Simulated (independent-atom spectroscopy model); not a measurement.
## X-ray reflectivity of MgO / TiSi₂ / Ti / SiC

Model calculation of the specular X-ray reflectivity by Parratt recursion with Névot-Croce roughness and Henke factors; no beam divergence or background; θ is the grazing angle of incidence, not 2θ. Photon energy 8047.8 eV; layers from the top.

```tsv
layer	density (g/cm³)	thickness (nm)	roughness of its top (nm)
MgO	3.31	1.59	0.53
TiSi₂	3.61	2.71	0.12
Ti	4.41	15.7	0.69
SiC	3.21	substrate	0.93
```

(θ (°), log₁₀ R): (0.100, -0.01), (0.150, -0.02), (0.200, -0.04), (0.250, -0.09), (0.300, -0.38), (0.350, -1.17), (0.400, -1.69), (0.450, -1.76), (0.500, -2.24), (0.550, -2.75), (0.600, -2.62), (0.650, -2.73), (0.700, -3.13), (0.750, -3.30), (0.800, -3.15), (0.850, -3.21), (0.900, -3.48), (0.950, -3.65), (1.000, -3.59), (1.050, -3.62), (1.100, -3.83), (1.150, -4.06), (1.200, -4.11), (1.250, -4.15), (1.300, -4.32), (1.350, -4.58), (1.400, -4.73), (1.450, -4.76), (1.500, -4.89), (1.550, -5.12), (1.600, -5.27), (1.650, -5.27), (1.700, -5.32), (1.750, -5.46), (1.800, -5.55), (1.850, -5.56), (1.900, -5.59), (1.950, -5.68), (2.000, -5.78), (2.050, -5.84), (2.100, -5.89), (2.150, -5.98), (2.200, -6.08), (2.250, -6.17), (2.300, -6.24), (2.350, -6.31), (2.400, -6.40), (2.450, -6.47), (2.500, -6.53), (2.550, -6.58)

The reflectivity stays below one half from 0.3° on. Away from its ends the grid shows 3 minima deeper than 0.02 in log₁₀ R, and log₁₀ R is -6.6 at 2.55°.
